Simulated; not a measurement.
## CsCl-type CmSb

The computed numbers are results of PBE, scalar-relativistic (collinear spin) in a plane-wave PAW code at 420 eV, 10×10×10 k-mesh, Gaussian smearing of 0.05 eV; PAW files: the program's generated set soft_2.

```cif
data_structure
_symmetry_space_group_name_H-M 'Pm-3m'
_symmetry_Int_Tables_number 221
_cell_length_a 3.8379
_cell_length_b 3.8379
_cell_length_c 3.8379
_cell_angle_alpha 90.000
_cell_angle_beta 90.000
_cell_angle_gamma 90.000
_cell_volume 56.53
loop_
_atom_site_label
_atom_site_type_symbol
_atom_site_symmetry_multiplicity
_atom_site_Wyckoff_symbol
_atom_site_fract_x
_atom_site_fract_y
_atom_site_fract_z
_atom_site_occupancy
Cm1 Cm 1 a 0.00000 0.00000 0.00000 1
Sb1 Sb 1 b 0.50000 0.50000 0.50000 1
```

This is a trial structure: such lanthanide and actinide compounds mostly take the rock-salt structure.

Magnetic state: ferromagnetic, site spin moments Cm 6.81; Sb -0.13 μB.

**Question.** Which orbitals carry the states at the Fermi level, and how many states are there?

**Answer.** Within 0.1 eV of it: Cm 6d 60 %, Sb 5p 27 % (shares among the projected shells; no valence p shell of Cm is among them). The density of states at the Fermi level is about 1.2 states/eV per cell, averaged over 0.3 eV.

Density of states (tetrahedra, averaged over 0.5 eV; states/eV per cell of 2 atoms; energy in eV from the Fermi level; projections on Löwdin-orthogonalised atomic orbitals, summed over sites):

```
    E  total  Cm 5f up  Cm 5f down  Sb 5p  Cm 6d up  Cm 6d down
-5.10    0.1       0.0         0.0    0.1       0.0         0.0
-4.60    0.3       0.0         0.0    0.2       0.0         0.0
-4.10    0.7       0.1         0.0    0.4       0.1         0.0
-3.60    2.1       0.5         0.0    0.9       0.3         0.1
-3.10   12.8      11.3         0.0    0.9       0.1         0.3
-2.60    2.7       1.6         0.0    0.7       0.2         0.1
-2.10    1.5       0.2         0.0    0.8       0.2         0.1
-1.60    1.3       0.1         0.0    0.7       0.2         0.1
-1.10    1.3       0.0         0.1    0.6       0.3         0.1
-0.60    1.8       0.0         0.2    0.9       0.3         0.2
-0.10    1.6       0.0         0.2    0.6       0.6         0.1
 0.40    2.8       0.0         1.3    0.3       0.7         0.3
 0.90   11.1       0.0        10.0    0.2       0.3         0.4
 1.40    2.6       0.0         1.5    0.3       0.2         0.6
 1.90    1.7       0.0         0.3    0.2       0.6         0.5
 2.40    1.5       0.0         0.1    0.1       0.8         0.2
 2.90    1.4       0.0         0.0    0.1       0.5         0.4
 3.40    2.3       0.0         0.1    0.1       0.6         1.0
 3.90    1.4       0.0         0.0    0.1       0.4         0.5
 4.40    1.6       0.0         0.0    0.2       0.4         0.5
 4.90    1.6       0.0         0.0    0.3       0.5         0.4
```

Formal charges Cm³⁺, Sb³⁻ leave Cm³⁺ with an open 5f⁷ shell. The run still finds no gap: within 0.1 eV of the Fermi level the projected states are 60 % Cm 6d, 27 % Sb 5p.

Hund's first rule gives Cm³⁺ with 7 f electrons 7 unpaired spins, a spin moment of 7 μB; the run has 6.81 μB on Cm (atomic spheres) and 7.26 f electrons on orthogonalised orbitals. The moment is close to the ion's, so in this run the shell is localised and nearly fully polarised.

Without a U the 5f levels of Cm lie too near the Fermi level, so their share of the states there, and what hangs on it, is overstated. For elements this heavy, spin–orbit coupling would shift levels and gaps; it isn't included here. The run wasn't fully tested for a lower electronic state. Site moments are of spin, integrated over atomic spheres. The moments were started parallel, and the real magnetic order may be another.

Run time: the run behind this (2 atoms in its input, 2 SCF iterations) took 54 s of wall time on 2 threads (processor not recorded). The program was a development build.
